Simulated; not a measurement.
Li4Ge2B:
```
CELL_PARAMETERS angstrom
      2.00428     1.15717     6.70352
     -2.00428     1.15717     6.70352
      0.00000    -2.31434     6.70352
ATOMIC_POSITIONS crystal
  Ge 0.42586 0.42586 0.42586
  Ge 0.25364 0.25364 0.25364
  B  0.14152 0.14152 0.14152
  Li 0.83622 0.83622 0.83622
  Li 0.68875 0.68875 0.68875
  Li 0.97494 0.97494 0.97494
  Li 0.55117 0.55117 0.55117
```

Relaxed with r²SCAN. Special points in fractions of this cell's reciprocal vectors: Γ (0.000, 0.000, 0.000); T (0.500, 0.500, 0.500); H2 (0.813, 0.187, 0.500); H0 (0.500, -0.187, 0.187); L (0.500, 0.000, 0.000); S0 (0.343, -0.343, 0.000); S2 (0.657, 0.000, 0.343); F (0.500, 0.000, 0.500).

Q: List the band energies nearest the Fermi level at these points for DFT-r²SCAN with spin–orbit coupling with PAW potentials.

A: In eV from the Fermi level; about four levels below and three above (degenerate sets whole), none deeper than 8.9 eV; points with the same levels are listed once.

| k | below | above |
|---|---|---|
| Γ | -1.08 -1.08 -1.02 -1.02 | 0.62 0.62 0.65 0.65 |
| T | -1.22 -1.22 -1.15 -1.15 | 0.84 0.84 1.40 1.40 |
| H2 | -2.20 -2.19 -1.39 -1.38 | 1.73 1.74 2.43 |
| L | -0.82 -0.82 -0.70 -0.70 | 0.94 0.94 1.83 1.83 |
| S0 | -2.56 -2.51 -1.27 -1.26 | 1.64 1.65 2.94 2.94 |
| F | -2.63 -2.63 -2.01 -2.01 | 0.06 0.06 1.05 1.05 |

Space group R3m. The workflow started from an entry of the Crystallography Open Database (COD, 293 K). Its standing as an ambient phase is unchecked. The r²SCAN relaxation kept the symmetry of its start; whether a distortion lowers the energy is not shown.

Potentials: the later of the program's two PAW sets.
